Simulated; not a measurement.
The relaxed structure here is a generated cell of As: the first start was made by placing the elements on the sites of a structure type, and the end was not matched to a known phase here, so it may be hypothetical. Known forms of As include space group No. 166.

The end point of a relaxation of As. Space group Pmmn (No. 59). Calculation: PBE (plane waves to 420 eV, PAW, scalar-relativistic).

```cif
data_As4
_chemical_formula_sum 'As4'
_space_group_name_H-M_alt 'Pmmn :1'
_space_group_IT_number 59
_space_group_name_Hall 'P 2 2ab -1ab'
_cell_length_a 3.81112
_cell_length_b 5.84384
_cell_length_c 4.22711
_cell_angle_alpha 90.000
_cell_angle_beta 90.000
_cell_angle_gamma 90.000
loop_
_space_group_symop_operation_xyz
  'x, y, z'
  '-x, -y, z'
  'x+1/2, -y+1/2, -z'
  '-x+1/2, y+1/2, -z'
  '-x+1/2, -y+1/2, -z'
  'x+1/2, y+1/2, -z'
  '-x, y, z'
  'x, -y, z'
loop_
_atom_site_label
_atom_site_type_symbol
_atom_site_symmetry_multiplicity
_atom_site_Wyckoff_symbol
_atom_site_fract_x
_atom_site_fract_y
_atom_site_fract_z
_atom_site_occupancy
As1 As 4 e 0.00000 0.28453 0.19527 1
```

```yaml
volume_per_atom: 23.54 Å³
band_gap: no gap (metallic)
Density of states at the Fermi level: about 0.14 states/eV/atom (0.05 eV Fermi–Dirac broadening, 12×8×11 k-mesh)
shortest_distances: As–As 2.52 Å
k-mesh: 12×8×11
```

Band energies at high-symmetry points (eV from the Fermi level; labels of this space group; no spin-orbit coupling), from −5 eV up to 0.9 eV:

```tsv
point	energies
Γ	-4.10 -3.80 -2.20 -1.89 -1.88 0.82
X	-2.60 -2.60 -0.93 -0.93 -0.16 -0.16
S	-3.12 -3.12 -2.08 -2.08 -1.55 -1.55 0.04 0.04
Y	-3.27 -3.27 -3.02 -3.02 -2.75 -2.75
Z	-4.08 -3.04 -1.17 -0.98 -0.14 0.39
U	-3.96 -3.96 -3.63 -3.63
R	-4.95 -4.95 -1.79 -1.79 0.89 0.89
T	-2.93 -2.93 -2.30 -2.30 -0.66 -0.66 0.37 0.37
```

No spin polarisation in the result.

It was reached from a disturbed copy of a P6₃/mmc (No. 194) cell, against which it lies -0.12 eV/atom.
